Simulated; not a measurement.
Input:

SrCl₂:
```xyz
3
Lattice="0.0000 3.5205 3.5205 3.5205 0.0000 3.5205 3.5205 3.5205 0.0000" Properties=species:S:1:pos:R:3 pbc="T T T"
Sr     0.0000     0.0000     0.0000
Cl     1.7602     1.7602     1.7602
Cl     5.2807     5.2807     5.2807
```

This is the PBE-relaxed structure.

Question: All from PBE (plane waves, PAW), unless another level is named. Estimate the Born charges (a third of the trace).

Answer: Sr +2.50, Cl -1.25 e.

Question: What about the static dielectric constant ε0 (ions relaxed, cell fixed)?

Answer: 8.55.

Space group Fm-3m (fluorite). The PBE relaxation kept the symmetry of its start; phonons on a q-mesh show no instability. Spin–orbit coupling is left out wherever it is not named.

Potentials: the later of the program's two PAW sets.
